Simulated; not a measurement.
Rb2NaPdF6:
```yaml
crystal:
  lattice:
    - [-2.97793, 2.97793, 4.40376]
    - [2.97793, -2.97793, 4.40376]
    - [2.97793, 2.97793, -4.40376]
  atoms:
    - { symbol: Rb, position: [0.75000, 0.25000, 0.50000] }
    - { symbol: Rb, position: [0.25000, 0.75000, 0.50000] }
    - { symbol: Na, position: [0.50000, 0.50000, 0.00000] }
    - { symbol: Pd, position: [0.00000, 0.00000, 0.00000] }
    - { symbol: F, position: [0.23311, 0.23311, 0.46622] }
    - { symbol: F, position: [0.76689, 0.76689, 0.53378] }
    - { symbol: F, position: [0.23311, 0.76689, 0.00000] }
    - { symbol: F, position: [0.76689, 0.23311, 0.00000] }
    - { symbol: F, position: [0.24728, 0.24728, 0.00000] }
    - { symbol: F, position: [0.75272, 0.75272, 0.00000] }
```

Relaxed with r²SCAN. The run started spin-polarised and ended ferromagnetic.

**Question.** Map the electron localisation function on the plane through (0.750, 0.250, 0.500) spanned by u = [0, 0, 1] and v = [1, -1, 0] in lattice vectors, from r²SCAN (plane waves, PAW).

**Answer.** x is the fraction of u, y of v (the angle between them is 90°; rows are the nearest grid lines); atoms in the plane: Rb at (0.00, 0.00), Rb at (0.00, 0.50), Na at (0.50, 0.75), Pd at (0.50, 0.25), F at (0.50, 0.48), F at (0.50, 0.02).
```
y \ x   0.000  0.100  0.167  0.267  0.367  0.467  0.533  0.633  0.733  0.833  0.900   1.00
------  -----  -----  -----  -----  -----  -----  -----  -----  -----  -----  -----  -----
1.00    0.010  0.830  0.837  0.020  0.753  0.644  0.644  0.753  0.020  0.837  0.830  0.010
0.925   0.843  0.876  0.693  0.012  0.367  0.688  0.688  0.367  0.012  0.693  0.876  0.843
0.850   0.620  0.245  0.025  0.006  0.008  0.105  0.105  0.008  0.006  0.025  0.245  0.620
0.775   0.006  0.007  0.011  0.011  0.269  0.418  0.418  0.269  0.011  0.011  0.007  0.006
0.700   0.028  0.010  0.010  0.010  0.137  0.599  0.599  0.137  0.010  0.010  0.010  0.028
0.625   0.826  0.650  0.135  0.006  0.013  0.017  0.017  0.013  0.006  0.135  0.650  0.826
0.550   0.582  0.875  0.790  0.016  0.584  0.793  0.793  0.584  0.016  0.790  0.875  0.582
0.450   0.585  0.874  0.779  0.017  0.669  0.683  0.683  0.669  0.017  0.779  0.874  0.585
0.375   0.826  0.629  0.093  0.017  0.089  0.184  0.184  0.089  0.017  0.093  0.629  0.826
0.300   0.028  0.010  0.013  0.050  0.496  0.502  0.502  0.496  0.050  0.013  0.010  0.028
0.225   0.006  0.008  0.015  0.053  0.502  0.406  0.406  0.502  0.053  0.015  0.008  0.006
0.150   0.620  0.219  0.020  0.028  0.164  0.168  0.168  0.164  0.028  0.020  0.219  0.620
0.0750  0.843  0.875  0.661  0.014  0.471  0.767  0.767  0.471  0.014  0.661  0.875  0.843
0.000   0.010  0.830  0.837  0.020  0.753  0.644  0.644  0.753  0.020  0.837  0.830  0.010
```

The density is the valence pseudo-density with augmentation charge, so density and ELF within about 1 Å of a nucleus are not all-electron values.

Space group I4/mmm. The first step of the workflow began from a Materials Project structure, measured or hypothetical; the Crystallography Open Database copy checked does not list it. Whether it is the stable phase at ambient conditions was not checked. The cell was relaxed with r²SCAN under the symmetry of its start; its stability against distortions is not shown here. The final state is ferromagnetic, chosen from 4 collinear starts compared on coarse meshes (ties went to the first, and starts can fall back to one state), not a proven ground state. Other orbital occupations within this spin state were not tried. No Hubbard U is applied.

Potentials: the later of the program's two PAW sets.
